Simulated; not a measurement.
### Question
TiCu in space group P4/nmm (No. 129; Ti on 2c, Cu on 2c) is relaxed with the unnamed program at the PBE level (PAW). What lattice parameters of the conventional cell result?

### Answer
a = 3.125 Å, c = 5.918 Å.

### Question
Give the free coordinates with the occupied sites.

### Answer
In one choice of origin and axes:

| atom | site | symmetry | x | y | z |
|---|---|---|---|---|---|
| Ti | 2c | 4mm | 0.0000 | 0.5000 | 0.3556 |
| Cu | 2c | 4mm | 0.5000 | 0.0000 | 0.1108 |

The first step of the workflow began from a Materials Project structure, measured or hypothetical; the Crystallography Open Database files this formula in space group No. 129, but the cells were not matched. Whether it is the stable phase at ambient conditions was not checked. Symmetry was held in the PBE relaxation; of distortions, only those at the zone centre were tested. No spin polarisation was allowed. Axis ratios of metals converge slowly with the k-mesh, so a and c are less sure than the volume.

Potentials: the later of the program's two PAW sets.
